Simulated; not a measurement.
# NiSb: from a starting cell to a relaxed one

The start is a randomly generated symmetric cell of NiSb (space group No. 69). The cell and all atomic positions are relaxed at zero pressure with PBEsol (plane waves to 420 eV, PAW, scalar-relativistic). The first steps use a coarse 7×7×7 k-mesh.

Starting cell:
```
CELL_PARAMETERS angstrom
      0.00000     3.37514     7.09747
      3.32177     0.00000     7.09747
      3.32177     3.37514     0.00000
ATOMIC_POSITIONS crystal
  Ni 0.50000 0.50000 0.00000
  Ni 0.00000 0.00000 0.50000
  Ni 0.25000 0.25000 0.25000
  Ni 0.75000 0.75000 0.75000
  Sb 0.50000 0.50000 0.50000
  Sb 0.74038 0.74038 0.25962
  Sb 0.25962 0.25962 0.74038
  Sb 0.00000 0.00000 0.00000
```
Spin-polarised start, with parallel moments on Ni.

**Question.** How large is the pressure on the unrelaxed cell, and of which sign?

**Answer.** +10.7 GPa (positive: the cell is compressed).

**Question.** What symmetry does the relaxed structure have?

**Answer.** The space group goes from Fmmm (No. 69) to Pmmm (No. 47), with 2 atoms in the primitive cell.

**Question.** How much energy is released per atom?

**Answer.** 0.31 eV/atom.

**Question.** How does the volume per atom move from start to end?

**Answer.** -7.1 %, from 19.89 to 18.49 Å³/atom.

**Question.** How do the shortest distances between atoms change?

**Answer.** The closest pairs of elements (up to four, under 3.6 Å), start → end: Ni–Sb 2.37 → 2.53 Å; Ni–Ni 3.32 → 2.97 Å; Sb–Sb 3.32 → 2.97 Å.

**Question.** Is the relaxed structure metallic? Give its gap.

**Answer.** No gap (metallic).

Final values are on a 16×15×12 k-mesh of the relaxed cell. No spin polarisation in the result: the starting moments vanished. The relaxed primitive cell holds an odd number of electrons. A magnetic state may lie lower.

The run could not lose the symmetry of its start, so the end can be a saddle point.

The relaxed structure here is a generated cell of NiSb: the first start was made by a random draw of sites in a space group, and the end was not matched to a known phase here, so it may be hypothetical.
